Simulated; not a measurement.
Phonons of a relaxed structure of Ti by density-functional perturbation theory (low response-accuracy setting, no LO–TO term) at Γ and zone-boundary points with q components 0 or ½ of the primitive reciprocal vectors. The numbers are results of r2SCAN (plane waves to 500 eV, PAW, scalar-relativistic), not measurements. Γ-centred k-mesh 20×20×20, Fermi–Dirac smearing 0.05 eV. The values are rounded to 5 cm⁻¹; in metals and narrow-gap cells they move by 10 % and more with mesh and smearing.

```
Ti
1.0
   -1.62655     1.62655     1.62655
    1.62655    -1.62655     1.62655
    1.62655     1.62655    -1.62655
Ti
1
Direct
  0.00000   0.00000   0.00000
```

Space group Im-3m (No. 229), bcc (W type).

Q: Is this structure dynamically stable at those wavevectors?

A: It is dynamically unstable: imaginary modes at N (½, 0, 0) (190i cm⁻¹).

Q: Give the phonon wavenumbers.

A: 
```csv
q,wavenumbers (cm⁻¹; i marks imaginary)
Γ,0 (×3)
"N (½, 0, 0)","190i, 145, 150"
"H (½, ½, ½)",220 (×3)
```

Q: The atoms are displaced along the most unstable mode at N (½, 0, 0) (largest move 0.15 Å) and cell and atoms are relaxed. What results?

A: The pattern moves Ti by 1.00 (largest amplitude of each element, relative to the largest of all) and lowers the symmetry to Cmcm (No. 63) in a cell of 2 atoms. On relaxation it does not go back: it reaches P6₃/mmc (No. 194), hcp (Mg type), 0.14 eV/atom below the parent; volume +0.6 %.

Ti is modelled in the hexagonal space group P6₃/mmc (No. 194), the hcp (Mg type) structure, Pearson symbol hP2. Conventional cell: a = 2.9363 Å, b = 2.9363 Å, c = 4.6369 Å, α = 90.00°, β = 90.00°, γ = 120.00°. Ti on 2c is coordinated by 12 Ti at 2.872–2.936 Å (anticuboctahedral). (Neighbours: up to the widest gap in distance over summed covalent radii, below 1.35, at either atom.)

No spin polarisation in the result.
